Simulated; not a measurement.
CsCaH3, first-principles data

CsCaH$_{3}$:
```xyz
5
Lattice="4.5405 0.0000 0.0000 0.0000 4.5405 0.0000 0.0000 0.0000 4.5405" Properties=species:S:1:pos:R:3 pbc="T T T"
Cs     0.0000     0.0000     0.0000
Ca     2.2703     2.2703     2.2703
H      2.2703     0.0000     2.2703
H      0.0000     2.2703     2.2703
H      2.2703     2.2703     0.0000
```

Space group Pm-3m (No. 221), cubic perovskite; conventional cell a = b = c = 4.541 Å, α = β = γ = 90.00°.

Method: plane-wave PAW PBEsol. The cell and atoms are relaxed at this level. Other levels are named where they apply.

**Cell and energy**

```
Item                                                          Result
-----------------------------------------------------  -------------
Volume per atom                                             18.72 Å³
Density                                                   3.12 g/cm³
Formation energy from the elements (no fitted shifts)  -0.43 eV/atom
```

**Electronic structure**

```
Property                                                                          Result
------------------------------------------------  --------------------------------------
Band gap                                                                2.88 eV (direct)
Valence-band maximum                                                                at M
Conduction-band minimum                                      at M (3 equivalent valleys)
Electron effective mass                           0.43, 0.43, 0.45 mₑ (principal values)
Electron effective mass with spin–orbit coupling  0.43, 0.43, 0.45 mₑ (principal values)
HSE06 gap on the PBEsol cell                                                     4.26 eV
Gap with spin–orbit coupling                                                     2.83 eV
```

**Mechanics**

```
Property                                                                       Value
--------------------------------------------  --------------------------------------
Bulk modulus (Birch–Murnaghan fit)                                          252 kbar
Pressure derivative B′                                                           3.7
Elastic constants (relaxed ions, GPa)             C11 = 54.3, C12 = 10.7, C44 = 20.0
Mechanical stability                          stable (all eigenvalues of C positive)
Hill bulk and shear moduli                                         25.2 and 20.7 GPa
Young's modulus                                                             48.7 GPa
Poisson's ratio                                                                 0.18
Debye temperature from the elastic constants                                   318 K
```

**Dielectric response**

```
Quantity                                                                         Result
--------------------------------------------------------  -----------------------------
Electronic dielectric constant ε∞ (DFPT)                                           3.66
Static dielectric constant ε0 (ions relaxed, cell fixed)                           9.62
Born charges (a third of the trace)                       Cs +1.11, Ca +1.92, H -1.01 e
```

**Phonons**

```
Quantity                                                                  Result
--------------------------------------------------  ----------------------------
Highest zone-centre frequency (without LO–TO term)                     1044 cm⁻¹
Zone-centre stability                                     no imaginary mode at Γ
Dynamical stability on the path                     stable (no imaginary branch)
Zero-point energy                                                  87.0 meV/atom
Vibrational entropy at 300 K                             21.6 J/(K·mol of atoms)
```

The first step of the workflow began from a Materials Project structure, measured or hypothetical; the Crystallography Open Database copy checked does not list it. Whether it is the stable phase at ambient conditions was not checked. Symmetry was held in the PBEsol relaxation. The references are the lowest solids computed at this level, not always the standard phases (solids in place of the gases). Spin–orbit coupling is left out wherever it is not named.

Potentials: the later of the program's two PAW sets.
